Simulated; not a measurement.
GeO₂:
```xyz
6
Lattice="4.4086 0.0000 0.0000 0.0000 4.4086 0.0000 0.0000 0.0000 2.8622" Properties=species:S:1:pos:R:3 pbc="T T T"
Ge     2.2043     2.2043     1.4311
Ge     0.0000     0.0000     0.0000
O      3.0579     3.0579     0.0000
O      1.3507     1.3507     0.0000
O      3.5550     0.8536     1.4311
O      0.8536     3.5550     1.4311
```

Relaxed with HSE06. Special points in fractions of this cell's reciprocal vectors: Γ (0.000, 0.000, 0.000); X (0.000, 0.500, 0.000); M (0.500, 0.500, 0.000); Z (0.000, 0.000, 0.500); R (0.000, 0.500, 0.500); A (0.500, 0.500, 0.500).

### Question
List the band energies nearest the valence-band maximum at these points for DFT-HSE06 with PAW potentials.

### Answer
In eV from the valence-band maximum; about four levels below and three above (degenerate sets whole), none deeper than 8.9 eV; points with the same levels are listed once.

```json
[
 {"k": "Γ", "below": "-1.80 -1.80 -0.75 -0.75 0.00", "above": "3.82 8.06 9.12 9.12"},
 {"k": "X", "below": "-1.58 -1.58 -0.81 -0.81", "above": "7.04 7.04 9.87 9.87"},
 {"k": "M", "below": "-1.91 -1.91 -1.63 -1.63", "above": "7.15 7.15 10.65 10.65"},
 {"k": "Z", "below": "-2.45 -2.45 -2.04 -2.04", "above": "8.49 8.49 13.59 13.59"},
 {"k": "R", "below": "-1.49 -1.49 -1.22 -1.22", "above": "8.70 8.70 10.64 10.64"},
 {"k": "A", "below": "-1.38 -1.38 -1.27 -1.27", "above": "6.79 6.79 12.03 12.03"}
]
```

Space group P4_2/mnm (rutile). Symmetry was held in the HSE06 relaxation. The hybrid was solved on a coarse mesh, the path and, where they were found, the r²SCAN edge points; its band edges are the extreme levels among these. Spin–orbit coupling is left out wherever it is not named.

Potentials: the later of the program's two PAW sets.
